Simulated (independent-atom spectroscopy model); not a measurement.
**Microprobe k-ratios of LaAu₂**

Material: LaAu₂, density 12.208 g/cm³ (from a DFT-relaxed cell). Simulated microprobe data: single-scattering Monte Carlo (8000 tracks, Dirac elastic cross sections, Joy-Luo stopping), k-ratios against notional pure-element standards, absorption on the way out, no fluorescence or Coster-Kronig feeding. H to Be give no line.

Beam 15 keV at normal incidence, take-off angle 40°.

```
 line  mass share (%)  k-ratio  k / mass fraction  escaping fraction  mean depth (nm)
La Lα            26.0    0.250               0.96               0.86              130
Au Mα            74.0    0.676               0.91               0.71              150
```

Run: 0.64 s of CPU time on 1 thread of Intel(R) Xeon(R) Processor @ 2.60GHz (shared host), peak memory 0.87 GiB. The time includes the standards where they had not yet been cached.
